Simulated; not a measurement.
EuCuAs:
```
EuCuAs
1.0
    4.18596     0.00000     0.00000
   -2.09298     3.62515     0.00000
    0.00000     0.00000     8.31591
Eu Cu As
2 2 2
Direct
  0.00000   0.00000   0.50000
  0.00000   0.00000   0.00000
  0.66667   0.33333   0.25000
  0.33333   0.66667   0.75000
  0.33333   0.66667   0.25000
  0.66667   0.33333   0.75000
```
The run is spin-polarised.

This is the r²SCAN-relaxed structure.

All from DFT-r²SCAN with PAW potentials, unless another level is named. Two collinear orders were run: ferromagnetic, and antiferromagnetic with alternate Eu layers opposed. Estimate which came out lower in energy.

ferromagnetic.

Space group P6_3/mmc. The first step of the workflow began from a Materials Project structure, measured or hypothetical; the Crystallography Open Database copy checked does not list it. With Cu and As taken as one species the cell has the higher symmetry P6/mmm, so it may be an ordered model of a mixed-site phase. Its standing as an ambient phase is unchecked. The r²SCAN relaxation kept the symmetry of its start; whether a distortion lowers the energy is not shown. Spin order of the final state: ferromagnetic, chosen from 2 collinear starts compared on coarse meshes (ties went to the first, and starts can fall back to one state), not a proven ground state. Measured EuCuAs orders at low temperature in a helix, with the moments turning from layer to layer. No such order was run, so the two collinear energies do not show which order this level favours overall. Caveat: open 4f shells can settle in a state that is not the lowest. Other orbital occupations within this spin state were not tried. No Hubbard U is applied. Spin–orbit coupling is left out wherever it is not named.

Potentials: the later of the program's two PAW sets.
